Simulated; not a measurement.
Relaxed candidate structures of MoS₂:

A. P6₃/mmc (No. 194), hP18; a = 3.1723 Å, b = 3.1723 Å, c = 38.4316 Å, α = 90.00°, β = 90.00°, γ = 120.00°; S 4e (0.000, 0.000, 0.048); Mo 4f (0.667, 0.333, 0.088); S 4e (0.000, 0.000, 0.129); S 4f (0.667, 0.333, 0.210); Mo 2b (0.000, 0.000, 0.250)

B. P6₃/mmc (No. 194), hP6; a = b = 3.1730 Å, c = 12.4354 Å, α = β = 90.00°, γ = 120.00°; Mo 2c (0.333, 0.667, 0.250); S 4f (0.667, 0.333, 0.125)

C. P-6m2 (No. 187), hP3; a = b = 3.171 Å, c = 6.808 Å, α = β = 90.00°, γ = 120.00°; S 2h (0.333, 0.667, 0.271); Mo 1b (0.000, 0.000, 0.500)

Rank these by energy per atom (lowest first), as r2SCAN+rVV10 (plane waves to 500 eV, PAW, scalar-relativistic) gives it.

B (reference), A (+8 meV/atom), C (+25 meV/atom)

Give each candidate's band gap.

No candidate is metallic. A: 1.12 eV (no spin-orbit coupling); B: 1.01 eV (no spin-orbit coupling); C: 1.34 eV (no spin-orbit coupling).

1 run with a doubtful electronic state, a coarser numerical grid, an end not at rest or a source that can't be used is left out. Each run could gain symmetry but not lose that of its start, so entries can be saddle points. From databases, or of a type measured for this composition: P6₃/mmc, hP6; the others are generated cells (placed on structure types, drawn at random, substituted or restacked) that were not matched to a known phase here. Energies are at zero temperature and pressure, without zero-point motion. No spin polarisation in the result. Gaps of cells over 8 atoms come from the SCF mesh and high-symmetry points alone.
